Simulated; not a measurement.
CdCl₂ in space group R-3m (No. 166; Cd on 3a, Cl on 6c) at seven volumes, plane-wave PAW LDA, shape and atoms relaxed at each. One row is withheld.

```json
[
 {"V (Å³/atom)": "21.134", "P (GPa)": "3.41", "gap on the k-mesh (eV)": "3.33"},
 {"V (Å³/atom)": "21.830", "P (GPa)": "1.92", "gap on the k-mesh (eV)": "3.31"},
 {"V (Å³/atom)": "22.527", "P (GPa)": "0.81", "gap on the k-mesh (eV)": "3.32"},
 {"V (Å³/atom)": "23.224", "P (GPa)": "0.00", "gap on the k-mesh (eV)": "3.33"},
 {"V (Å³/atom)": "23.920", "P (GPa)": "-0.51", "gap on the k-mesh (eV)": "3.37"},
 {"V (Å³/atom)": "24.617", "P (GPa)": "?", "gap on the k-mesh (eV)": "?"},
 {"V (Å³/atom)": "25.314", "P (GPa)": "-0.89", "gap on the k-mesh (eV)": "3.48"}
]
```

### Question
Fit the shown pressures and predict the withheld one.

### Answer
P = (3/2)B₀(x^(7/2) − x^(5/2))[1 + (3/4)(B′ − 4)(x − 1)] with x = (V₀/V)^(2/3). Least squares on the six rows gives V₀ = 23.246 Å³/atom, B₀ = 20.5 GPa, B′ = 13.25. At V = 24.617, x = 0.9625 and P = -0.78 GPa. The run itself gave -0.79 GPa.

### Question
Do the same for the gap.

### Answer
A parabola in y = ln(V/V₀) gives E_g = 3.33 + (0.9)y + (9)y² eV; at y = 0.0573 that is 3.42 eV. The run gave 3.43 eV.

The first step of the workflow began from a Materials Project structure, measured or hypothetical; the Crystallography Open Database files this formula in space group No. 166, but the cells were not matched. Whether it is the stable phase at ambient conditions was not checked. Symmetry was held in the LDA relaxation; its stability against distortions is not shown here. A crystal of weakly bound layers computed without a dispersion correction: the cell and the soft elastic constants depend strongly on that. Spin–orbit coupling is left out wherever it is not named.

Potentials: the later of the program's two PAW sets.
